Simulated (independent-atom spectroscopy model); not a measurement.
**Angle-resolved photoemission from 1.5 nm Rh on SiO₂**

Model calculation of the angle-resolved photoelectron peak ratio of a uniform film on a substrate, with effective attenuation lengths from TPP-2M inelastic mean free paths (nominal band gaps) corrected for elastic scattering by the single-scattering albedo, Dirac-Hartree-Slater cross sections, magic-angle geometry in the dipole approximation. Angles are from the surface normal. Film Rh (11.26 g/cm³) on SiO₂ (2.2 g/cm³), photon energy 1253.6 eV, peaks Rh 3d5/2 (film) and O 1s (substrate).

Attenuation lengths: 1.06 nm for the film peak in the film, 0.853 nm for the substrate peak in the film and 2.05 nm in the substrate.

The ratio is R = R∞·[1 − exp(−d/(L_f cos θ))]/exp(−d/(L_s cos θ)), with L_f and L_s the first two lengths and R∞ = 2.257 the ratio of the bulk signals, which holds the third.

```tsv
emission angle (°)	film/substrate ratio
0	9.91
10	10.3
20	11.4
30	13.8
40	18.9
45	23.5
50	30.9
55	44.3
```
